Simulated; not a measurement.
Ce$_{2}$CuSi$_{3}$ in space group P-6m2 (No. 187; Pearson symbol hP6), DFT-r²SCAN with PAW potentials, all energies at zero smearing, with the estimated change up to a 700 eV cutoff added, with one set of potentials and settings (totals compare only within such a set). Cell of 6 atoms (2 Ce, 3 Si, 1 Cu): -21731.883 eV.

| element | reference phase | E (eV/atom) |
|---|---|---|
| Ce | Fm-3m, 1 atoms in the cell | -6589.7028 |
| Si | Fd-3m, 2 atoms in the cell | -639.0667 |
| Cu | Fm-3m, 1 atoms in the cell | -6631.2396 |

Formation energy per atom, worked out: (-21731.883 − 2×(-6589.7028) − 3×(-639.0667) − 1×(-6631.2396))/6 = -0.673 eV/atom (-65 kJ per mol of atoms), at 0 K, without zero-point energy or fitted corrections.

The workflow started from a Materials Project entry (that database holds measured and hypothetical structures alike); the Crystallography Open Database copy checked does not list it. With Si and Cu taken as one species the cell has the higher symmetry P6/mmm, so it may be an ordered model of a mixed-site phase. Whether it is the stable phase at ambient conditions was not checked. Symmetry was held in the r²SCAN relaxation; whether a distortion lowers the energy is not shown. No spin polarisation was allowed. The 4f shell is in the valence. No Hubbard U is applied. The references are the lowest solids computed at this level, not always the standard phases. Scalar-relativistic: spin–orbit coupling is off unless named, which matters more the heavier the elements.

Potentials: the later of the program's two PAW sets.
